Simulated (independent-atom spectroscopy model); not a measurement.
**Ca₃Co₂O₆: photoelectron survey**

Material: Ca₃Co₂O₆, density 4.516 g/cm³ (from a DFT-relaxed cell). Simulated survey. Each area is atoms × Dirac-Hartree-Slater cross section × dipole angular factor (unpolarised light) × TPP-2M mean free path, with flat transmission and tabulated elemental binding energies, so there are no chemical shifts. The TPP-2M gap parameter is set to 0, which shortens the paths if the solid is an insulator. Listed are full shells bound by more than 14 eV, with kinetic energy above 150 eV and area above 1 % of the strongest (a doublet is listed only if both partners pass the cuts on binding and kinetic energy, and then whole if its stronger partner passes 1 %); Auger lines and the 2s levels of N, O and F are left out, and shallow levels are bands in real solids.

Conditions: photon energy 1486.7 eV, 60° between source and analyser.

```
binding energy (eV)  assignment  relative intensity
               25.4       Ca 3p                10.5
               44.3       Ca 3s                 7.6
               58.9    Co 3p3/2                17.5
               59.9    Co 3p1/2                 9.1
              101.0       Co 3s                11.4
              346.2    Ca 2p3/2                57.2
              349.7    Ca 2p1/2                29.3
              438.4       Ca 2s                44.3
              532.0        O 1s                91.8
              778.1    Co 2p3/2               100.0
              793.2    Co 2p1/2                50.9
              925.1       Co 2s                35.0
```

Task: How do the shares of the listed intensity compare with the atomic fractions?

Result: Co: 48.2 % of the intensity, 18.2 % of the atoms; Ca: 32.1 % of the intensity, 27.3 % of the atoms; O: 19.7 % of the intensity, 54.5 % of the atoms. Subshell cross sections and mean free paths differ from peak to peak.
